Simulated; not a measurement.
According to the unnamed program at the PBEsol level (PAW), Si3N4 in the hexagonal phase (P6_3/m; Si on 6h, N on 2d, N on 6h) relaxes to a = 7.625 Å, c = 2.910 Å. Si has 4 nearest neighbours from 1.73 Å (tetrahedral); N on 2d has 3 nearest neighbours from 1.73 Å (trigonal planar); N on 6h has 3 nearest neighbours from 1.74 Å (trigonal planar). Against the elements it lies at -1.21 eV/atom, with no fitted shifts.

The Kohn–Sham gap is 4.19 eV (indirect). The valence maximum lies on the Γ–A line, 33 % of the way from Γ and the conduction minimum at Γ. HSE06 on the same cell gives 5.76 eV. The electron mass is 0.22, 1.4, 1.4 mₑ (principal values). The hole mass is 0.82, 0.82, 1.8 mₑ (principal values).

An equation-of-state fit gives a bulk modulus of 242 GPa. The relaxed-ion elastic constants in GPa are C11 = 408, C12 = 191, C13 = 114, C33 = 532, C44 = 96.6. The elastic constants imply a Debye temperature near 924 K. Perturbation theory gives ε∞ = 4.29 (xx = yy), 4.37 (zz). Letting the ions move raises it to ε0 = 8.29 (xx = yy), 8.25 (zz). Born charges are Si +3.38, N -2.55 to -2.53 e. The phonon dispersion is stable (no imaginary branch). Without the LO–TO term the highest mode at Γ lies at 31.19 THz.

The PBEsol relaxation kept the symmetry of its start. The references are the lowest solids computed at this level, not always the standard phases (solids in place of the gases).

Potentials: the earlier of the program's two PAW sets. The files were generated under PBE; for other functionals the program regenerates the frozen cores, and for LDA and PBEsol the local potential too.
